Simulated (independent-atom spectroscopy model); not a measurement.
## X-ray reflectivity of GaP / Cu / In / WSe₂ / SiC

Model calculation of the specular X-ray reflectivity by Parratt recursion with Névot-Croce roughness and Henke factors; no beam divergence or background; θ is the grazing angle of incidence, not 2θ. Photon energy 8047.8 eV; layers from the top.

```
layer  density (g/cm³)  thickness (nm)  roughness of its top (nm)
  GaP             3.72            4.33                       0.24
   Cu             8.87            30.9                       0.48
   In             6.93            2.09                       0.41
 WSe₂             9.01              24                        0.7
  SiC             3.21       substrate                       0.77
```

| θ (°) | log₁₀ R |
| --- | --- |
| 0.07 | 0.00 |
| 0.09 | -0.01 |
| 0.11 | -0.01 |
| 0.13 | -0.01 |
| 0.15 | -0.01 |
| 0.17 | -0.01 |
| 0.19 | -0.02 |
| 0.21 | -0.02 |
| 0.23 | -0.02 |
| 0.25 | -0.02 |
| 0.27 | -0.03 |
| 0.29 | -0.03 |
| 0.31 | -0.04 |
| 0.33 | -0.04 |
| 0.35 | -0.05 |
| 0.37 | -0.07 |
| 0.39 | -0.14 |
| 0.41 | -0.50 |
| 0.43 | -1.02 |
| 0.45 | -1.29 |
| 0.47 | -1.34 |
| 0.49 | -2.38 |
| 0.51 | -1.76 |
| 0.53 | -1.71 |
| 0.55 | -2.77 |
| 0.57 | -2.54 |
| 0.59 | -2.58 |
| 0.61 | -3.04 |
| 0.63 | -2.21 |
| 0.65 | -2.07 |
| 0.67 | -2.56 |
| 0.69 | -3.19 |
| 0.71 | -2.68 |
| 0.73 | -3.49 |
| 0.75 | -2.60 |
| 0.77 | -2.13 |
| 0.79 | -2.31 |
| 0.81 | -3.25 |
| 0.83 | -2.83 |
| 0.85 | -2.67 |
| 0.87 | -2.83 |
| 0.89 | -2.46 |
| 0.91 | -2.37 |
| 0.93 | -2.84 |
| 0.95 | -3.44 |
| 0.97 | -2.69 |
| 0.99 | -2.65 |
| 1.01 | -2.84 |
| 1.03 | -2.75 |
| 1.05 | -2.83 |
| 1.07 | -3.48 |
| 1.09 | -3.25 |
| 1.11 | -2.79 |
| 1.13 | -2.85 |
| 1.15 | -3.21 |
| 1.17 | -3.32 |
| 1.19 | -3.39 |
| 1.21 | -3.81 |
| 1.23 | -3.41 |
| 1.25 | -3.11 |

The reflectivity stays below one half from 0.41° on. Away from its ends the grid shows 11 minima deeper than 0.02 in log₁₀ R, and log₁₀ R is -3.1 at 1.25°. Above the critical angle this step would barely resolve the fastest fringes.
